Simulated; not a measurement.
**Question.** Each is relaxed and computed with plane-wave PAW LDA. Which is the only one with a gap?
A. Ta5Si3, I4/mcm (Si on 4a, Ta on 16l, Si on 8h, Ta on 4c)
B. TiSi, CsCl type
C. SiSe2, Ibam (Se on 8j, Si on 4a)
D. ScSi2, P6/mmm (Sc on 1a, Si on 2d)

**Answer.** C, SiSe2, Ibam (Se on 8j, Si on 4a). SiSe2: gap 1.36 eV (indirect); Ta5Si3: metal; ScSi2: metal; TiSi: metal. Constructed cells (a structure type filled with these elements, in neither database checked): TiSi, CsCl type. Standing as an ambient phase not checked: Ta5Si3, I4/mcm (Si on 4a, Ta on 16l, Si on 8h, Ta on 4c); ScSi2, P6/mmm (Sc on 1a, Si on 2d). Weakly bound layers, chains or molecules computed without a dispersion correction, so cells and soft constants are ill determined: SiSe2, Ibam (Se on 8j, Si on 4a). Unstable at this level: ScSi2, P6/mmm (Sc on 1a, Si on 2d); TiSi, CsCl type. All cells were relaxed under the symmetry of their starts (and spin orders); stability against distortions was not tested throughout. Rows with no word on spin ran without spin polarisation. Scalar-relativistic: spin–orbit coupling is off unless named, which matters more the heavier the elements.

Potentials: the later of the program's two PAW sets.
